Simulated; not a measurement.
CdH2O2:
```cif
data_H2CdO2
_chemical_formula_sum 'Cd1 H2 O2'
_space_group_name_H-M_alt 'P-3m1'
_space_group_IT_number 164
_space_group_name_Hall '-P 3 2"'
_cell_length_a 3.57573
_cell_length_b 3.57573
_cell_length_c 4.82378
_cell_angle_alpha 90.000
_cell_angle_beta 90.000
_cell_angle_gamma 120.000
loop_
_atom_site_label
_atom_site_type_symbol
_atom_site_symmetry_multiplicity
_atom_site_Wyckoff_symbol
_atom_site_fract_x
_atom_site_fract_y
_atom_site_fract_z
_atom_site_occupancy
Cd1 Cd 1 a 0.00000 0.00000 0.00000 1
H1 H 2 d 0.33333 0.66667 0.43033 1
O1 O 2 d 0.33333 0.66667 0.22865 1
```

Relaxed at zero pressure with DFT-PBE with PAW potentials.

Problem. The volume is raised by 6 % and shape and atoms relax at that volume. What pressure results, and how do the axes share the change?

Solution. -1.0 GPa; a 0.6 %, b 0.6 %, c 4.8 %; the energy rises by 2 meV/atom.

Problem. The gap sampled on the k-mesh is 1.71 eV before. And after?

Solution. 1.72 eV.

Problem. Give the new structure.

Solution. 
Space group P-3m1 (No. 164); a = 3.595 Å, b = 3.595 Å, c = 5.057 Å, α = 90.00°, β = 90.00°, γ = 120.00°

```csv
atom,site,symmetry,x,y,z
Cd,1a,-3m.,0.0000,0.0000,0.0000
H,2d,3m.,0.3333,0.6667,0.4096
O,2d,3m.,0.3333,0.6667,0.2174
```

The phase is kept; no other phase was compared at this pressure.

The workflow started from a Materials Project entry (that database holds measured and hypothetical structures alike); the Crystallography Open Database copy checked does not list it. Whether it is the stable phase at ambient conditions was not checked. The cell was relaxed with PBE under the symmetry of its start; whether a distortion lowers the energy is not shown. A crystal of weakly bound layers computed without a dispersion correction: the cell and the soft elastic constants depend strongly on that. Scalar-relativistic: spin–orbit coupling is off unless named, which matters more the heavier the elements.

Potentials: the later of the program's two PAW sets.
